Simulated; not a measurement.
BiSe:
```xyz
2
Lattice="0.0000 3.0308 3.0308 3.0308 0.0000 3.0308 3.0308 3.0308 0.0000" Properties=species:S:1:pos:R:3 pbc="T T T"
Bi     0.0000     0.0000     0.0000
Se     3.0308     3.0308     3.0308
```

Relaxed with PBEsol. Special points in fractions of this cell's reciprocal vectors: Γ (0.000, 0.000, 0.000); X (0.500, 0.000, 0.500); U (0.625, 0.250, 0.625); K (0.375, 0.375, 0.750); L (0.500, 0.500, 0.500); W (0.500, 0.250, 0.750).

Task: List the band energies nearest the Fermi level at these points for PBEsol (plane waves, PAW).

Result: In eV from the Fermi level; about four levels below and three above (degenerate sets whole), none deeper than 8.9 eV; points with the same levels are listed once.

```json
[
 {"k": "Γ", "below": "-8.84 -3.05 -3.05 -3.05", "above": "2.66 2.66 2.66"},
 {"k": "X", "below": "-6.39 -4.56 -4.56", "above": "2.39 3.83 3.83"},
 {"k": "U", "below": "-5.97 -4.03 -3.91", "above": "1.88 2.21 4.09"},
 {"k": "L", "below": "-1.63 -1.37 -0.32 -0.32", "above": "7.41 8.81 9.13 9.13"},
 {"k": "W", "below": "-5.62 -5.62 -2.03 -0.11", "above": "3.67 3.67 6.08 6.08"}
]
```

Space group Fm-3m (rock salt). The workflow started from an entry of the Crystallography Open Database (COD), which files this formula under 2 space groups. Whether it is the stable phase at ambient conditions was not checked. Symmetry was held in the PBEsol relaxation. At this level the phase is mechanically unstable. With an odd number of electrons in the cell and no spin polarisation, the count alone makes it a metal. Scalar-relativistic: spin–orbit coupling is off unless named, which matters more the heavier the elements.

Potentials: the later of the program's two PAW sets.
